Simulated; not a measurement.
Calculated field gradients at the nuclei for Rb₃NaW₂O₈

The cell is a Materials Project structure (computed, not necessarily an observed phase).

Space group P-3m1 (No. 164); a = 6.3581, c = 8.0229 Å, γ = 120.00°.

| site | Wyckoff | site symmetry | x | y | z |
| --- | --- | --- | --- | --- | --- |
| Rb1 | 1b | -3m. | 0.0000 | 0.0000 | 0.5000 |
| Rb2 | 2d | 3m. | 0.6667 | 0.3333 | 0.1686 |
| Na | 1a | -3m. | 0.0000 | 0.0000 | 0.0000 |
| W | 2d | 3m. | 0.6667 | 0.3333 | 0.7237 |
| O7 | 6i | .m. | 0.8215 | 0.6430 | 0.8046 |
| O13 | 2d | 3m. | 0.6667 | 0.3333 | 0.4986 |

One atom of each set is listed.

Computed with an electronic-structure code: DFT, r2SCAN, plane waves and PAW, scalar-relativistic, 500 eV cutoff, Γ-centred 4×4×3 k-points, Fermi–Dirac smearing 0.02 eV.

Conventions: |V_zz| ≥ |V_yy| ≥ |V_xx|, η = (V_xx − V_yy)/V_zz, C_Q = eQV_zz/h.

⁸⁷Rb: I = 3/2, Q = 133.5 mb; Na-23: I = 3/2, Q = 104.0 mb; 17O: I = 5/2, Q = -25.58 mb. Quadrupole moments are those of Pyykkö's year-2017 table.

```tsv
site	atoms	first shell	V_xx, V_yy, V_zz (10²¹ V/m²)	η	C_Q (MHz)
Rb1	1	12 O at 3.14–3.67 Å	2.42, 2.42, -4.84	0.00	-15.6
Rb2	2	1 O at 2.65 Å; also 6 O at 3.19 Å	1.03, 1.03, -2.06	0.00	-6.65
Na	1	6 O at 2.51 Å	0.21, 0.21, -0.41	0.00	-1.04
W	2	4 O at 1.81–1.82 Å	3.99, 3.99, -7.99	0.00	–
O7	6	1 W at 1.82 Å; also 1 Na at 2.51 Å, 3 Rb at 3.14–3.19 Å	-0.44, -1.22, 1.65	0.47	-1.02
O13	2	1 W at 1.81 Å; also 1 Rb at 2.65 Å	-0.42, -0.42, 0.83	0.00	-0.516
```

An axis of threefold or higher order runs through Rb1, Rb2, Na, W and O13, so V_zz lies along it and η is zero. At O7 V_zz points along its bond to W (within 8°).

W has no stable isotope with a ground-state quadrupole moment in the table, so no C_Q is given.

At this cell the r2SCAN pressure is -6 GPa, so with r2SCAN the cell would shrink if it were relaxed. The entry's cell may itself be off. The largest force is 1.8 eV/Å, so the atoms aren't at the calculated equilibrium and relaxing them would move these values. Without spin–orbit coupling the gradients at and beside W can be off by some per cent, at some sites by more.

Hardware: 1 thread of Intel Xeon Platinum 8375C CPU @ 2.90GHz (Ice Lake) (x86_64; 2 cores open to the job, memory cap 2.5 GiB, no GPU), a shared host with a load of 0.1 a core. Wall time 25 s, CPU time 25 s, peak memory 1.2 GiB.
